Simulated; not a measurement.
A sheet of Ge$_{2}$H (lonsdaleite (0001) sheet of 2 bilayers, P-6m2 in the vacuum cell, 6 atoms) is relaxed with r²SCAN+D4 (plane waves, PAW). What in-plane lattice and thickness result?

a = 3.989 Å; 7.11 Å between the outermost nuclei.

Valence-band maximum: at Γ. Conduction-band minimum: at Γ. Ionisation potential (Kohn–Sham): 4.59 eV. Electron affinity (Kohn–Sham): 3.73 eV. Electron effective mass with spin–orbit coupling, in the valley at Γ: 0.075 mₑ. Gap with spin–orbit coupling: 0.77 eV. HSE06 gap on the r²SCAN+D4 cell: 1.23 eV. HSE06 ionisation potential: 4.76 eV. Bader charges: Ge -0.01 to +0.32, H -0.31 e.

The layer was typed in or built on a layer type; whether it exists free-standing was not checked. The r²SCAN+D4 relaxation kept the symmetry of its start; its stability against distortions is not shown here. Scalar-relativistic: spin–orbit coupling is off unless named, which matters more the heavier the elements.

Potentials: the later of the program's two PAW sets.
